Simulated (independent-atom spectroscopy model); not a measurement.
# Microprobe k-ratios of BrCl

Material: BrCl, density 2.42 g/cm³ (from a DFT-relaxed cell). k-ratios are calculated against notional pure-element standards by Monte Carlo with 8000 tracks; absorption is included, secondary fluorescence is not, and H to Be give no line.

Input settings:

```yaml
task: "epma"
elements: ["Br", "Cl"]
counts: [1, 1]
density: 2.42   # g/cm^3
beam_energy: 20.0   # keV
take_off_angle: 40   # deg
```

Beam 20 keV at normal incidence, take-off angle 40°.

| line | mass share (%) | k-ratio | k / mass fraction | escaping fraction | mean depth (nm) |
| --- | --- | --- | --- | --- | --- |
| Br Lα | 69.3 | 0.663 | 0.96 | 0.65 | 1200 |
| Cl Kα | 30.7 | 0.225 | 0.73 | 0.61 | 1200 |

Run: 0.89 s of CPU time on 1 thread of Intel(R) Xeon(R) Processor @ 2.60GHz (shared host), peak memory 0.87 GiB. The time includes the standards where they had not yet been cached.
